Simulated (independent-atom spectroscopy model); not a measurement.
Calculated for a thin film: kinematic factor at the mean atomic weight, Rutherford cross section in the laboratory frame with L'Ecuyer screening, area = atoms × cross section. Energy loss, isotope splitting and nuclear resonances are left out, resolution is ideal, and atoms about as light as the ion give no peak. Conditions: 2 MeV ⁴He ions, scattering angle 120°.

Q: Which composition gives this spectrum?

```csv
energy (keV),relative intensity
269,0.28
927,8.9
1555,6.0
1820,100.0
```

In this model the signal per atom, relative to the largest, is 0.00208 for the peak at 269, 0.0222 for the peak at 927, 0.179 for the peak at 1555, 1.00 for the peak at 1820.

A. Li₂TiTe₃O₁₂
B. Li₂Ti₂Te₃O₁₀
C. Li₄TiTe₃O₁₂
D. Li₂TiTeO₆

A: C. Assignments: 269 Li, 927 O, 1555 Ti, 1820 Te. Intensity over signal per atom gives Li 0.28/0.00208 ≈ 130, O 8.9/0.0222 ≈ 400, Ti 6.0/0.179 ≈ 33, Te 100.0/1.00 ≈ 100, in the ratio 4 : 12 : 1 : 3.
